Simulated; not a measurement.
Input file for the program:

Input:
```yaml
crystal:
  lattice:
    - [3.1999998735, 0.0, 0.0]
    - [-1.5999999368, 2.7712811826, 0.0]
    - [0.0, 0.0, 5.0624]
  atoms:
    - { symbol: Hf, position: [0.3333333333, 0.6666666667, 0.75] }
    - { symbol: Hf, position: [0.6666666667, 0.3333333333, 0.25] }
kpoints:
  mp_grid: { grid: [12, 12, 7] }
hamiltonian:
  xc: r2scan
  pseudopotentials: { paw: { folder: ./paw }, kind: paw }
scf:
  occupations: { method: gaussian, width: 0.1 }
relax:
  f_tol: 0.02
  max_steps: 150
  cell: {}
output: { eigenvalues: true }
```

Output (shortened):

```
Pseudopotential: Hf, paw, valence charge 26
Functional definition: r2SCAN
Crystal: 2 atoms, lattice volume = 44.894 Å³
Basis set: ecut = 500 eV, 1117 PW (Γ), exchange–correlation on 96×96×160 points (64 copies of the dense FFT grid, shifted against one another)
Bands: 32, of which v1, the nominal top of the filled ones, is band 26 counted from 1 (25 counted from 0)
Symmetry: 24 space group operations
Space group: P63/mmc (ITA 194), of the structure as read, at distance tolerance 3.6e-5 Å
k-points: 76 of 1008
iter 1 solved again at ethr=1.09e-3 eV; its pass at ethr=3.10e-3 eV (dr2=5.65e-1 eV) is discarded
SCF iter   1: F=—  HF=-31467.542378 eV  |F-HF|=—  |Δ(HF+E_count)|=         —  Δρ=3.34e-2  dr2=5.64e-1  dr2_τ=4.79e-2  ethr=1.09e-3  ⟨swp⟩=1.0  Hψ=11060  notcnv=0
preconditioner: auto → Kerker (q_TF=auto, 2.796 Å⁻¹)
SCF iter   2: F=—  HF=-31467.615313 eV  |F-HF|=—  |Δ(HF+E_count)|=   7.29e-2  Δρ=2.45e-2  dr2=3.08e-1  dr2_τ=4.56e-3  ethr=1.09e-3  ⟨swp⟩=2.0  Hψ=2878  notcnv=0
SCF iter   3: F=—  HF=-31467.605495 eV  |F-HF|=—  |Δ(HF+E_count)|=   9.82e-3  Δρ=8.19e-3  dr2=1.45e-2  dr2_τ=4.31e-3  ethr=5.92e-4  ⟨swp⟩=2.0  Hψ=4833  notcnv=0  defer=9
SCF iter   4: F=—  HF=-31467.586612 eV  |F-HF|=—  |Δ(HF+E_count)|=   1.89e-2  Δρ=2.50e-3  dr2=1.26e-3  dr2_τ=2.09e-4  ethr=2.79e-5  ⟨swp⟩=2.0  Hψ=4140  notcnv=0  defer=9
SCF iter   5: F=—  HF=-31467.586751 eV  |F-HF|=—  |Δ(HF+E_count)|=   1.39e-4  Δρ=1.00e-3  dr2=3.81e-4  dr2_τ=3.57e-5  ethr=2.43e-6  ⟨swp⟩=2.0  Hψ=4387  notcnv=0  defer=9
SCF iter   6: F=—  HF=-31467.586850 eV  |F-HF|=—  |Δ(HF+E_count)|=   9.98e-5  Δρ=2.19e-4  dr2=1.41e-5  dr2_τ=1.71e-6  ethr=7.33e-7  ⟨swp⟩=2.0  Hψ=4241  notcnv=0  defer=9
SCF iter   7: F=—  HF=-31467.586855 eV  |F-HF|=—  |Δ(HF+E_count)|=   4.50e-6  Δρ=6.71e-5  dr2=2.02e-6  dr2_τ=7.40e-8  ethr=2.71e-8  ⟨swp⟩=2.0  Hψ=4393  notcnv=0  defer=9
SCF iter   8: F=-31467.586856 eV  HF=-31467.586856 eV  |F-HF|=5.30e-8  |Δ(HF+E_count)|=   8.26e-7  Δρ=1.48e-5  dr2=9.50e-8  dr2_τ=2.10e-9  ethr=1.92e-10  ⟨swp⟩=5.6  Hψ=11636  notcnv=0
the search or the solves at the SCF's close seem to have found levels that the self-consistency loop had missed (the run counts 1) …
SCF 1 converged in 8 iterations: F = -31467.586856 eV  dr2 = 9.50e-8
relax step   1: F+E_penalty+E_count = -31467.58685585 eV  Δ(F+E_penalty+E_count) = +0.000e0 eV  max|allowed force component| = 2.776e-16 eV/Å  Δτ_max = 0.0000 Å  P = -0.433 GPa  Ω = 44.894 Å³  (8 SCF iters, dr2 threshold 1.00e-7 eV, accepted)
Crystal: 2 atoms, lattice volume = 44.461 Å³
iter 1 solved again at ethr=1.02e-7 eV; its pass at ethr=3.10e-3 eV (dr2=5.33e-5 eV) is discarded
SCF iter   1: F=—  HF=-31467.582418 eV  |F-HF|=—  |Δ(HF+E_count)|=         —  Δρ=4.55e-4  dr2=5.09e-5  dr2_τ=2.93e-3  ethr=1.02e-7  ⟨swp⟩=3.4  Hψ=12861  notcnv=0
preconditioner: auto → Kerker (q_TF=auto, 2.800 Å⁻¹)
SCF iter   2: F=—  HF=-31467.586624 eV  |F-HF|=—  |Δ(HF+E_count)|=   4.21e-3  Δρ=1.95e-4  dr2=1.11e-5  dr2_τ=5.28e-6  ethr=9.79e-8  ⟨swp⟩=3.0  Hψ=4617  notcnv=0
SCF iter   3: F=—  HF=-31467.586632 eV  |F-HF|=—  |Δ(HF+E_count)|=   7.52e-6  Δρ=1.27e-4  dr2=5.59e-6  dr2_τ=2.60e-7  ethr=2.14e-8  ⟨swp⟩=2.0  Hψ=2716  notcnv=0
SCF iter   4: F=—  HF=-31467.586634 eV  |F-HF|=—  |Δ(HF+E_count)|=   2.44e-6  Δρ=2.37e-5  dr2=2.43e-7  dr2_τ=1.90e-8  ethr=1.07e-8  ⟨swp⟩=2.0  Hψ=2790  notcnv=0
SCF iter   5: F=—  HF=-31467.586634 eV  |F-HF|=—  |Δ(HF+E_count)|=   1.59e-7  Δρ=8.47e-6  dr2=3.06e-8  dr2_τ=6.87e-10  ethr=3.85e-10  ⟨swp⟩=5.5  Hψ=10496  notcnv=0
SCF iter   6: F=-31467.586634 eV  HF=-31467.586634 eV  |F-HF|=4.66e-9  |Δ(HF+E_count)|=   7.59e-8  Δρ=7.75e-6  dr2=2.34e-8  dr2_τ=5.84e-10  ethr=5.89e-11  ⟨swp⟩=5.2  Hψ=9693  notcnv=0
SCF 2 converged in 6 iterations: F = -31467.586634 eV  dr2 = 2.34e-8
relax step   2: F+E_penalty+E_count = -31467.58663402 eV  Δ(F+E_penalty+E_count) = +2.218e-4 eV  max|allowed force component| = 7.401e-17 eV/Å  Δτ_max = 0.0000 Å  P = +0.653 GPa  Ω = 44.461 Å³  energy of the carried Pulay correction = +5.028e-5 eV  (6 SCF …
Crystal: 2 atoms, lattice volume = 44.720 Å³
iter 1 solved again at ethr=3.59e-8 eV; its pass at ethr=3.10e-3 eV (dr2=1.87e-5 eV) is discarded
SCF iter   1: F=—  HF=-31467.585659 eV  |F-HF|=—  |Δ(HF+E_count)|=         —  Δρ=2.61e-4  dr2=1.63e-5  dr2_τ=1.04e-3  ethr=3.59e-8  ⟨swp⟩=3.3  Hψ=12369  notcnv=0
preconditioner: auto → Kerker (q_TF=auto, 2.798 Å⁻¹)
SCF iter   2: F=—  HF=-31467.587136 eV  |F-HF|=—  |Δ(HF+E_count)|=   1.48e-3  Δρ=1.14e-4  dr2=3.78e-6  dr2_τ=1.67e-6  ethr=3.14e-8  ⟨swp⟩=3.0  Hψ=4619  notcnv=0
SCF iter   3: F=—  HF=-31467.587135 eV  |F-HF|=—  |Δ(HF+E_count)|=   1.13e-6  Δρ=7.37e-5  dr2=1.86e-6  dr2_τ=9.32e-8  ethr=7.26e-9  ⟨swp⟩=2.0  Hψ=2714  notcnv=0
SCF iter   4: F=—  HF=-31467.587136 eV  |F-HF|=—  |Δ(HF+E_count)|=   8.13e-7  Δρ=1.47e-5  dr2=7.99e-8  dr2_τ=2.52e-9  ethr=3.58e-9  ⟨swp⟩=2.0  Hψ=2775  notcnv=0
SCF iter   5: F=—  HF=-31467.587136 eV  |F-HF|=—  |Δ(HF+E_count)|=   2.94e-8  Δρ=9.48e-6  dr2=3.20e-8  dr2_τ=4.07e-9  ethr=1.54e-10  ⟨swp⟩=2.0  Hψ=4404  notcnv=0
SCF iter   6: F=—  HF=-31467.587136 eV  |F-HF|=—  |Δ(HF+E_count)|=   9.63e-9  Δρ=3.37e-6  dr2=5.65e-9  dr2_τ=8.97e-11  ethr=6.15e-11  ⟨swp⟩=2.0  Hψ=4351  notcnv=0
SCF iter   7: F=—  HF=-31467.587136 eV  |F-HF|=—  |Δ(HF+E_count)|=   2.36e-9  Δρ=1.41e-6  dr2=8.34e-10  dr2_τ=4.11e-11  ethr=1.09e-11  ⟨swp⟩=2.0  Hψ=3794  notcnv=0
SCF iter   8: F=—  HF=-31467.587136 eV  |F-HF|=—  |Δ(HF+E_count)|=  8.00e-11  Δρ=5.52e-7  dr2=1.03e-10  dr2_τ=4.35e-12  ethr=1.60e-12  ⟨swp⟩=2.0  Hψ=3796  notcnv=0
SCF iter   9: F=-31467.587136 eV  HF=-31467.587136 eV  |F-HF|=2.18e-11  |Δ(HF+E_count)|=  1.46e-11  Δρ=2.66e-7  dr2=1.95e-11  dr2_τ=1.12e-12  ethr=1.00e-12  ⟨swp⟩=6.2  Hψ=11921  notcnv=0
SCF 3 converged in 9 iterations: F = -31467.587136 eV  dr2 = 1.95e-11
relax step   3: F+E_penalty+E_count = -31467.58713595 eV  Δ(F+E_penalty+E_count) = -2.801e-4 eV  max|allowed force component| = 1.943e-16 eV/Å  Δτ_max = 0.0000 Å  P = +0.000 GPa  Ω = 44.720 Å³  energy of the carried Pulay correction = +2.024e-5 eV  (9 SCF iters, accepted)
Crystal: 2 atoms, lattice volume = 44.720 Å³
iter 1 solved again at ethr=1.09e-8 eV; its pass at ethr=3.10e-3 eV (dr2=5.68e-6 eV) is discarded
SCF iter   1: F=—  HF=-31467.587118 eV  |F-HF|=—  |Δ(HF+E_count)|=         —  Δρ=4.13e-6  dr2=8.21e-10  dr2_τ=8.09e-9  ethr=1.09e-8  ⟨swp⟩=4.0  Hψ=16411  notcnv=0
preconditioner: auto → Kerker (q_TF=auto, 2.798 Å⁻¹)
SCF iter   2: F=—  HF=-31467.587116 eV  |F-HF|=—  |Δ(HF+E_count)|=   2.13e-6  Δρ=2.32e-6  dr2=2.79e-10  dr2_τ=2.11e-10  ethr=1.58e-12  ⟨swp⟩=3.1  Hψ=5538  notcnv=0
SCF iter   3: F=-31467.587116 eV  HF=-31467.587116 eV  |F-HF|=1.82e-11  |Δ(HF+E_count)|=  2.69e-10  Δρ=1.39e-7  dr2=2.02e-12  dr2_τ=2.71e-12  ethr=1.00e-12  ⟨swp⟩=5.6  Hψ=13639  notcnv=0
SCF 4 converged in 3 iterations: F = -31467.587116 eV  dr2 = 2.02e-12
relax step   4: F+E_penalty+E_count = -31467.58711587 eV  Δ(F+E_penalty+E_count) = +2.008e-5 eV  max|allowed force component| = 1.943e-16 eV/Å  Δτ_max = 0.0000 Å  P = +0.000 GPa  Ω = 44.720 Å³  stress off target by 7.73e-3 GPa  SCF on the basis re-selected at …
basis re-selected at this cell: Δ(F+E_penalty+E_count) = +2.008e-5 eV, ΔP =  0.000 GPa vs the last step
the relaxation is at rest under the 24 symmetry operations that the run kept from its start: a minimum is not shown …
SCF converged after 3 iterations
Stability not checked: this state was not tested for a lower state beside it, because too few of the mixer's solves of this state at the end of the SCF gave a …
Free energy (F): -31467.587116 eV
Harris-Foulkes:  -31467.587116 eV  (|F-HF|=1.82e-11)
Internal energy: -31467.581057 eV  (E = F + TS)
E sigma→0 (E₀):  -31467.584086 eV
Entropy (-TS):   -0.006059 eV (-3.030 meV/atom)
Fermi energy:    18.107119 eV
--- Per-component energies (eV) ---
  E_band       = -49.997673
  E_kinetic    = 817.401816
  E_local      = -12629.791523  (includes V_loc(G=0)·N_el)
  E_nonlocal   = 109.825152
  E_hartree    = 6155.379771
  E_xc         = -503.435587
  E_vxc        = -560.775728  (∫ρ·V_xc dr)
  E_paw        = -15439.974823  (= ΣΔE_a)
  E_vpaw       = -125.538088  (= ΣTr[D̂ρ^β])
  E_aug_tail   = 0.000168  (compensation charges beyond the density's cutoff)
  E_vtau       = 28.121052  (kinetic-family band-sum trace: ∫τ·v_τ [+ j·A + Jᵃ·Aᵃ] dr)
  E_ewald      = -9977.629140
  E_core_change = 0.643108  (= ΣΔE_core)
  E_smearing   = -0.006059  (= −TS)
  E_closure    = 0.000000  (closes the sum)
  Σ components = -31467.587116   (vs F -31467.587116, Δ=0.00e0)
  [band-id]    e_kinetic+e_local+e_nonlocal+2·e_hartree+e_vxc+e_vpaw+e_augmentation_tail+e_vtau = -49.997607   (vs E_band -49.997673, Δ=6.56e-5)
--- Forces (eV/Å), atoms counted from 1 ---
  atom   1  Hf     0.00000000     0.00000000     0.00000000
  atom   2  Hf     0.00000000     0.00000000     0.00000000
  max |Σ_I F_I| component: 3.70e-17 eV/Å
--- Stress (GPa, compression-positive) ---
        0.004244       0.000000       0.000000
        0.000000       0.004244       0.000000
        0.000000       0.000000      -0.007734
  P = ⅓ Tr σ = 0.0003 GPa (0.003 kbar)
--- Band table (eV; the first three rows and the last of 76) ---
  k-point 0: bands = ["-45.6372", "-45.5599", "-14.1040", "-13.3325", "-13.3325", "-13.2011", "-13.2011", "-13.1970", "5.9717", "6.0055", "6.0110", "6.0110", "6.0129", "6.0131", "6.0131", "6.0247", "6.0247", "6.0306", "6.0521", "6.0521", "6.0928", "6.0965", …
  k-point 1: bands = ["-45.6334", "-45.5638", "-14.0619", "-13.3261", "-13.3261", "-13.2451", "-13.2077", "-13.2077", "5.9722", "6.0009", "6.0009", "6.0081", "6.0083", "6.0185", "6.0185", "6.0260", "6.0260", "6.0317", "6.0558", "6.0558", "6.0929", "6.0963", …
  k-point 2: bands = ["-45.6227", "-45.5745", "-13.9427", "-13.3781", "-13.3080", "-13.3080", "-13.2260", "-13.2260", "5.9745", "5.9944", "5.9944", "5.9987", "6.0075", "6.0075", "6.0145", "6.0316", "6.0403", "6.0403", "6.0601", "6.0601", "6.0935", "6.0958", …
  k-point 75: bands = ["-45.5550", "-45.5550", "-13.8888", "-13.8888", "-13.7041", "-13.6392", "-13.3454", "-13.3454", "6.0028", "6.0098", "6.0098", "6.0139", "6.0200", "6.0200", "6.0250", "6.0292", "6.0292", "6.0332", "6.0332", "6.0342", "6.0728", "6.0728", …
--- Relaxed structure (3 steps of the walk, 2 accepted, 1 SCFs on fresh bases) ---
  F+E_penalty+E_count = -31467.58711587 eV   max|allowed force component| = 1.943e-16 eV/Å   (the final SCF, on the basis selected at the relaxed cell)
  cell:  # Å, volume = 44.7198 Å³
    - [3.19718402679406, 2.8842114903763116e-11, 0.0]
    - [-1.598592013422008, 2.768842587763062, 0.0]
    - [0.0, 0.0, 5.051661378719373]
  atoms:
    - { symbol: Hf, position: [0.33333333333333337, 0.6666666666666667, 0.7499999999999999] }
    - { symbol: Hf, position: [0.6666666666666666, 0.33333333333333337, 0.24999999999999997] }
```

Cost: around 40 core-seconds (rough) on shared cores.

Space group P6_3/mmc (hcp (Mg type)). Symmetry was held in the r²SCAN relaxation. No spin polarisation was allowed. Scalar-relativistic: spin–orbit coupling is off unless named, which matters more the heavier the elements.

Potentials: the earlier of the program's two PAW sets. The files were generated under PBE; for other functionals the program regenerates the frozen cores, and for LDA and PBEsol the local potential too.

The program is a plane-wave DFT code.
